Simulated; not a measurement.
BiGaSe₃:
```yaml
crystal:
  lattice:
    - [3.99906, 0.00000, 0.00000]
    - [-1.99953, 3.46329, 0.00000]
    - [0.00000, 0.00000, 40.00000]
  atoms:
    - { symbol: Se, position: [0.66667, 0.33333, 0.41392] }
    - { symbol: Ga, position: [0.00000, 0.00000, 0.43959] }
    - { symbol: Se, position: [0.00000, 0.00000, 0.49744] }
    - { symbol: Bi, position: [0.33333, 0.66667, 0.54530] }
    - { symbol: Se, position: [0.66667, 0.33333, 0.58608] }
```
The layer is periodic in x and y and isolated along z.

Relaxed with r²SCAN+D4.

**Question.** Tabulate the total density of states from r²SCAN+D4 (plane waves, PAW).

**Answer.** States/eV per cell of 5 atoms, means over 0.25 eV bins, energy of the bin centre from the valence-band maximum.

```tsv
E (eV)	total
-7.85	0.00
-7.60	0.00
-7.35	0.00
-7.10	1.60
-6.85	1.90
-6.60	1.02
-6.35	0.76
-6.10	0.64
-5.85	0.59
-5.60	0.59
-5.35	0.69
-5.10	0.20
-4.85	0.00
-4.60	1.32
-4.35	3.71
-4.10	2.92
-3.85	4.03
-3.60	2.70
-3.35	2.62
-3.10	3.80
-2.85	3.30
-2.60	5.23
-2.35	5.68
-2.10	5.15
-1.85	3.28
-1.60	1.83
-1.35	2.32
-1.10	3.31
-0.85	2.87
-0.60	3.63
-0.35	3.74
-0.10	2.58
0.15	0.00
0.40	0.00
0.65	0.01
0.90	0.12
1.15	0.16
1.40	0.73
1.65	1.92
1.90	2.34
2.15	2.70
2.40	0.42
2.65	2.78
2.90	2.39
3.15	2.59
3.40	5.94
3.65	5.19
3.90	2.88
4.15	1.65
4.40	1.38
4.65	0.98
4.90	4.32
```

Space group P3m1 (polar In2Se3 (zinc-blende-like, planes Se-Ga-Se-Bi-Se)-type). The layer was typed in or built on a layer type; whether it exists free-standing was not checked. The r²SCAN+D4 relaxation kept the symmetry of its start; its stability against distortions is not shown here. Spin–orbit coupling is left out wherever it is not named.

Potentials: the later of the program's two PAW sets.
